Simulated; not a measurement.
Values for one crystal, relaxed and computed with plane-wave PAW r²SCAN+D4; other levels are named.

```yaml
volume_per_atom: 24.65 Å³
band_gap: 1.19 eV (indirect)
Formation energy from the elements (no fitted shifts): -0.063 eV/atom
hole_effective_mass: 0.38, 0.38, 0.63 mₑ (principal values)
Electron effective mass with spin–orbit coupling: 0.16 mₑ (isotropic)
HSE06 gap on the r²SCAN+D4 cell: 2.08 eV
Bulk modulus (Birch–Murnaghan fit): 49.0 GPa
```

Pick the material that matches.
A. CuI, P6_422 (Cu on 3d, I on 3c)
B. CoCl2, R-3m (Co on 3a, Cl on 6c)
C. PbS, rock salt
D. WSe2, P6_3/mmc (W on 2c, Se on 4f)

A, CuI, P6_422 (Cu on 3d, I on 3c)

The start of the workflow was typed in or built on a structure type; neither database checked (COD, Materials Project) lists it. It is not the phase usual at ambient conditions (space group No. 216). The r²SCAN+D4 relaxation kept the symmetry of its start; whether a distortion lowers the energy is not shown. The workflow began spin-polarised and lost its moments. The volume moved by -31 % from the start of the relaxation. The references are the lowest solids computed at this level, not always the standard phases. Scalar-relativistic: spin–orbit coupling is off unless named, which matters more the heavier the elements.

Potentials: the later of the program's two PAW sets.
